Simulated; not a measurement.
Given:

Starting cell, NaNbO3 (cubic perovskite):

```
CELL_PARAMETERS angstrom
      3.94835     0.00000     0.00000
      0.00000     3.94835     0.00000
      0.00000     0.00000     3.94835
ATOMIC_POSITIONS crystal
  Na 0.00000 0.00000 0.00000
  Nb 0.50000 0.50000 0.50000
  O  0.50000 0.50000 0.00000
  O  0.00000 0.50000 0.50000
  O  0.50000 0.00000 0.50000
```

In this cell atom 5 (O, nearest neighbour Nb at 1.974 Å; its periodic images, 3.9 Å or more away, move with it) is moved by s towards the nearest neighbour, unit vector (0.000, 1.000, 0.000); all other atoms and the cell stay fixed.

Method: r2SCAN (plane waves to 500 eV, PAW, scalar-relativistic). k mesh 7×7×7 (Γ-centred), Fermi-Dirac smearing 0.05 eV. Energies are smeared free energies. Left out: 4 of 11 points, with atoms too close for the PAW data. NaNbO3 is run without spin polarisation. NaNbO3 was relaxed with its symmetry unable to fall. This is a high-temperature form of NaNbO3. The zero of ΔE is the undisplaced structure.

The scan covers s from -0.234 to 0.234 Å in 7 points.

Task: Is the energy the same for equal positive and negative displacements?

Result: Even: the same for both signs. With its periodic images moving along, the atom's site symmetry in this cell is 4/mmm.

Task: What is the energy change at s = 0.234 Å?

Result: 428 meV/cell.

Task: What force acts on the atom along the line at s = -0.234 Å?

Result: 4.59 eV/Å.

Task: What is the force constant k = d²E/ds² of this move at s = 0?

Result: 11.5 eV/Å².

(A displaced cell: forces are minus the slopes of the energy, force constants its curvatures, and phonons follow from these.)
